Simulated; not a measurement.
Two-dimensional YGe₂N₄, first-principles data

YGe$_{2}$N$_{4}$:
```xyz
7
Lattice="3.1942 0.0000 0.0000 -1.5971 2.7662 0.0000 0.0000 0.0000 41.0000" Properties=species:S:1:pos:R:3 pbc="T T F"
N      0.0000     1.8442    16.7670
Ge     1.5971     0.9221    17.3112
N      1.5971     0.9221    19.1523
Y      0.0000     0.0000    20.5000
N      0.0000     1.8442    21.8477
Ge     0.0000     1.8442    23.6888
N      1.5971     0.9221    24.2330
```
The run is spin-polarised; directions of the spins, atom by atom: 0 0 ↑ 0 ↑ 0 0.
The layer is periodic in x and y and isolated along z.

Method: r²SCAN+D4 (plane waves, PAW). Lattice and atoms are relaxed at this level; other levels are named.

**Structure**

```
Quantity                                    Result
-------------------------------------  -----------
In-plane lattice                       a = 3.194 Å
Distance between the outermost nuclei       7.47 Å
```

**Electronic structure**

```
Property                 Value
--------------------  --------
Electronic character  metallic
Work function          6.89 eV
```

**Magnetism**

```
Property                   Value
--------------  ----------------
Magnetic order     ferromagnetic
Net moment      0.14 μB per atom
```

**Charges**

```
Item                                          Result
-------------  -------------------------------------
Bader charges  N -1.54 to -1.50, Ge +2.05, Y +1.97 e
```

Space group P-3m1 (MA2Z4 (octahedral core, outer Z over the far inner Z)-type). The layer was typed in or built on a layer type; whether it exists free-standing was not checked. The cell was relaxed with r²SCAN+D4 under the symmetry of its start; whether a distortion lowers the energy is not shown. Magnetic state: ferromagnetic, the only order run, not a proven ground state. The moment sits mainly on the two inner N atoms, about 0.5 μB each, not on Y; an antiparallel alignment of the two is not shown. Other orbital occupations within this spin state were not tried. No Hubbard U is applied.

Potentials: the later of the program's two PAW sets.
